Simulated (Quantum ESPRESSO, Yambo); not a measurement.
G0W0 results for GaS monolayer

```
CELL_PARAMETERS angstrom
      3.57017     0.00000     0.00000
     -1.78508     3.09186     0.00000
      0.00000     0.00000    18.20000
ATOMIC_POSITIONS crystal
  S  0.00000 0.00000 0.12654
  S  0.00000 0.00000 0.87346
  Ga 0.33333 0.66667 0.93306
  Ga 0.33333 0.66667 0.06694
```

The layer was cut from Materials Project entry mp-2507 and relaxed with PBEsol in a cell 18.2 Å high, with the Coulomb interaction truncated along z.

Starting point: norm-conserving PBE (stringent potentials; Quantum ESPRESSO, 114 Ry, no spin-orbit coupling). G0W0 in Yambo: 6×6×1 Γ-centred k mesh, bands 9 to 196 and a 8 Ry block in the screening, 196 bands in G with the Bruneval-Gonze terminator, plasmon pole fitted at 27.2 eV, slab-truncated Coulomb interaction, stochastic integration of W near q = 0.

```json
{
 "PBE gap along the band path": "2.55 eV",
 "PBE gap between the mesh's edge points ((0, 0.167) → M)": "2.55 eV",
 "G0W0 gap between the same points": "4.03 eV",
 "PBE smallest direct gap on the mesh (at Γ)": "2.83 eV",
 "G0W0 direct gap at that point": "4.60 eV"
}
```

| k point | band | E PBE (eV) | E QP (eV) | shift (eV) | Z |
|---|---|---|---|---|---|
| Γ | VB | -0.11 | -1.10 | -1.00 | 0.78 |
| Γ | CB | 2.73 | 3.50 | 0.77 | 0.79 |
| (0, 0.167) | VB | 0.00 | -0.97 | -0.97 | 0.78 |
| (0, 0.167) | CB | 3.68 | 4.52 | 0.84 | 0.78 |
| M | VB | -1.22 | -2.21 | -0.99 | 0.78 |
| M | CB | 2.55 | 3.06 | 0.51 | 0.79 |
| K | VB | -1.37 | -2.34 | -0.97 | 0.78 |
| K | CB | 2.74 | 3.19 | 0.45 | 0.80 |

Energies count from the PBE valence-band maximum.

Nearest settings tried, and what they do to the gap: 111 bands in G: +5 meV; 111 bands in W, 111 bands in G: +13 meV; 5 Ry block (283 vectors against 481): -42 meV. Not varied: mesh, cell height. So the settings aren't converged at that level.

Spin-orbit splittings are left out.
